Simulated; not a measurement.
H started at a second open point in diamond, 65 atoms, charge +1

All numbers below come from DFT, PBEsol, PAW, plane waves.

Command:

```sh
dft run in.yaml --threads 2 --pin off --max-ram 20900MiB --runs-dir r --events-out ev --progress --plain --backend cuda --devices 0, --max-vram 18GiB
```

The input less its lattice and atoms:

```yaml
crystal:
  symmetry: { detect: false }
kpoints:
  mp_grid: { grid: [1, 1, 1], shift: [0.25, 0.25, 0.25] }
hamiltonian:
  xc: pbesol
total_charge: 1
scf:
  occupations: { method: fermi_dirac, width: 0.01 }
relax:
  f_tol: 0.03
  max_steps: 80
  escape_saddle: false
  adjacent_minimum: "off"
output:
  forces: true
  eigenvalues: true
  populations: true
  charged_corrections: { epsilon: 5.7 }
```

Start:

```
C H
1.0
     7.10761    0.00000    0.00000
     0.00000    7.10761    0.00000
     0.00000    0.00000    7.10761
C H
64 1
Direct
  0.00137 0.00246 0.00418
  0.00430 0.99665 0.49603
  0.00053 0.50001 0.99978
  0.00196 0.50029 0.49823
  0.50274 0.99895 0.00070
  0.50427 0.00024 0.49626
  0.49558 0.49841 0.99981
  0.50210 0.50274 0.50070
  0.12046 0.12803 0.12649
  0.12138 0.12562 0.63027
  0.12810 0.62211 0.12427
  0.12347 0.62789 0.62929
  0.62519 0.12000 0.12143
  0.62602 0.13129 0.62469
  0.61491 0.62304 0.12814
  0.62465 0.62370 0.62988
  0.24712 0.24816 0.00120
  0.25310 0.25012 0.49656
  0.24474 0.75319 0.00105
  0.25327 0.74846 0.50059
  0.74891 0.25109 0.00453
  0.74883 0.25162 0.50256
  0.75278 0.75289 0.99435
  0.75375 0.74744 0.50026
  0.37442 0.37668 0.12766
  0.37907 0.37327 0.62683
  0.37406 0.87207 0.12047
  0.37810 0.87644 0.62516
  0.87691 0.37746 0.12825
  0.87361 0.37679 0.62091
  0.87216 0.87402 0.12585
  0.87351 0.87867 0.62353
  0.25220 0.00365 0.24664
  0.24592 0.00050 0.74958
  0.24777 0.50155 0.24968
  0.25071 0.50407 0.75427
  0.74569 0.99909 0.24713
  0.75166 0.00153 0.75323
  0.75530 0.50075 0.24837
  0.74643 0.49742 0.75154
  0.37914 0.12054 0.37796
  0.37475 0.12384 0.87645
  0.37621 0.62023 0.37246
  0.37840 0.62555 0.87287
  0.87320 0.12571 0.37554
  0.87852 0.12802 0.87204
  0.86956 0.62367 0.37387
  0.87618 0.62336 0.87684
  0.00474 0.25439 0.24974
  0.99917 0.24726 0.74619
  0.00418 0.75113 0.24550
  0.99798 0.74657 0.74987
  0.50283 0.24825 0.25579
  0.48963 0.25218 0.74629
  0.50141 0.75293 0.24656
  0.50299 0.74474 0.74836
  0.12423 0.37745 0.37686
  0.12379 0.37815 0.87575
  0.12423 0.87436 0.37079
  0.12624 0.87724 0.87564
  0.62275 0.37435 0.37080
  0.62509 0.38073 0.87731
  0.62550 0.87681 0.37615
  0.62192 0.87267 0.87718
  0.81044 0.56515 0.55829
```

Steps:

```tsv
step	energy less the first (eV)	largest force component (eV/Å)
start	0.000	3.521
1	-1.894	1.439
2	-2.384	0.661
3	-2.482	0.573
4	-2.532	0.324
5	-2.557	0.276
6	-2.584	0.357
7	-2.586	0.260
8	-2.590	0.062
9	-2.590	0.062
10	-2.590	0.014
```

A structure on the way, about -2.56 eV from the start:

```xyz
65
Lattice="7.1076 0.0000 0.0000 0.0000 7.1076 0.0000 0.0000 0.0000 7.1076" Properties=species:S:1:pos:R:3 pbc="T T T"
C     0.0002    7.1035    0.0026
C     0.0022    0.0031    3.5573
C     0.0015    3.5485    0.0015
C     0.0432    3.5164    3.5550
C     3.5511    7.1069    0.0064
C     3.5488    0.0006    3.5596
C     3.5512    3.5482    0.0033
C     3.5454    3.5517    3.5563
C     0.8918    0.8836    0.8908
C     0.8915    0.8873    4.4496
C     0.8939    4.4381    0.8898
C     0.8963    4.4413    4.4457
C     4.4426    0.8875    0.8940
C     4.4416    0.8887    4.4489
C     4.4412    4.4407    0.8879
C     4.3961    4.4403    4.4854
C     1.7776    1.7726    0.0031
C     1.7826    1.7667    3.5569
C     1.7743    5.3273    0.0045
C     1.7779    5.3295    3.5574
C     5.3292    1.7696    0.0023
C     5.3301    1.7707    3.5567
C     5.3291    5.3293    0.0043
C     5.2776    5.4183    3.6033
C     2.6680    2.6621    0.8921
C     2.6651    2.6607    4.4488
C     2.6647    6.2177    0.8933
C     2.6618    6.2212    4.4508
C     6.2242    2.6535    0.8824
C     6.2240    2.6493    4.4501
C     6.2190    6.2204    0.8912
C     6.2247    6.2384    4.4605
C     1.7779    7.1045    1.7799
C     1.7747    7.1057    5.3357
C     1.7809    3.5470    1.7765
C     1.7773    3.5491    5.3364
C     5.3313    7.1068    1.7773
C     5.3265    0.0074    5.3438
C     5.3272    3.5368    1.7589
C     5.3269    3.5467    5.3504
C     2.6682    0.8857    2.6705
C     2.6655    0.8870    6.2252
C     2.6644    4.4404    2.6684
C     2.6600    4.4404    6.2312
C     6.2215    0.8863    2.6684
C     6.2212    0.8878    6.2275
C     6.2784    4.3910    2.5830
C     6.2201    4.4413    6.2273
C     0.0021    1.7662    1.7744
C     0.0036    1.7712    5.3395
C     0.0141    5.3436    1.7713
C     7.1064    5.3256    5.3340
C     3.5536    1.7740    1.7808
C     3.5512    1.7726    5.3338
C     3.5495    5.3223    1.7758
C     3.5364    5.3394    5.3537
C     0.9062    2.6448    2.6592
C     0.8916    2.6638    6.2253
C     0.8932    6.2222    2.6753
C     0.8893    6.2171    6.2242
C     4.4442    2.6635    2.6717
C     4.4394    2.6577    6.2269
C     4.4279    6.2271    2.6542
C     4.4411    6.2235    6.2315
H     5.7385    4.3071    3.6771
```

End:

```xyz
65
Lattice="7.1076 0.0000 0.0000 0.0000 7.1076 0.0000 0.0000 0.0000 7.1076" Properties=species:S:1:pos:R:3 pbc="T T T"
C     7.1073    7.1010    0.0044
C     7.1067    0.0009    3.5597
C     0.0032    3.5458    7.1059
C     0.0506    3.5060    3.5452
C     3.5497    7.1062    0.0116
C     3.5436    0.0048    3.5641
C     3.5528    3.5475    0.0041
C     3.5481    3.5553    3.5596
C     0.8935    0.8789    0.8919
C     0.8902    0.8868    4.4506
C     0.8988    4.4342    0.8865
C     0.8943    4.4389    4.4429
C     4.4433    0.8862    0.8971
C     4.4399    0.8920    4.4523
C     4.4449    4.4382    0.8896
C     4.3900    4.4532    4.4960
C     1.7777    1.7709    0.0041
C     1.7864    1.7627    3.5581
C     1.7740    5.3248    0.0072
C     1.7771    5.3275    3.5592
C     5.3291    1.7676    0.0014
C     5.3308    1.7709    3.5579
C     5.3287    5.3276    0.0061
C     5.2332    5.4526    3.6619
C     2.6716    2.6599    0.8922
C     2.6668    2.6619    4.4499
C     2.6659    6.2149    0.8977
C     2.6569    6.2220    4.4548
C     6.2293    2.6434    0.8757
C     6.2231    2.6549    4.4446
C     6.2177    6.2165    0.8934
C     6.2203    6.2432    4.4714
C     1.7775    7.1005    1.7829
C     1.7710    7.1061    5.3384
C     1.7856    3.5437    1.7765
C     1.7761    3.5484    5.3358
C     5.3325    7.1051    1.7817
C     5.3218    0.0134    5.3533
C     5.3328    3.5246    1.7513
C     5.3274    3.5536    5.3445
C     2.6686    0.8839    2.6733
C     2.6653    0.8864    6.2273
C     2.6657    4.4391    2.6709
C     2.6561    4.4401    6.2360
C     6.2221    0.8845    2.6705
C     6.2215    0.8883    6.2296
C     6.3204    4.3357    2.5482
C     6.2200    4.4402    6.2274
C     0.0059    1.7604    1.7750
C     0.0008    1.7726    5.3373
C     0.0149    5.3348    1.7686
C     7.1034    5.3234    5.3355
C     3.5548    1.7723    1.7828
C     3.5508    1.7749    5.3366
C     3.5526    5.3197    1.7821
C     3.5249    5.3391    5.3641
C     0.9171    2.6352    2.6599
C     0.8924    2.6615    6.2230
C     0.8910    6.2165    2.6781
C     0.8879    6.2151    6.2260
C     4.4477    2.6622    2.6737
C     4.4420    2.6605    6.2259
C     4.4277    6.2302    2.6645
C     4.4373    6.2231    6.2379
H     5.7323    4.4066    3.5528
```

The calculation finished and met its thresholds.

Time: 24 s of wall time on one NVIDIA H100 with 2 processor threads, on a host shared with other runs; peak host memory 1.3 GiB.

Question: How much energy did the relaxation gain, and which atom moved most?

Answer: 2.59 eV in 10 steps, from a start with small random displacements (neighbours that lie too close to an added atom are first pushed off); atom 65 (H) moved 0.57 Å, the median atom 0.04 Å (drift of the whole cell removed).

The one k point has no symmetry partners, which can distort the end along one axis.
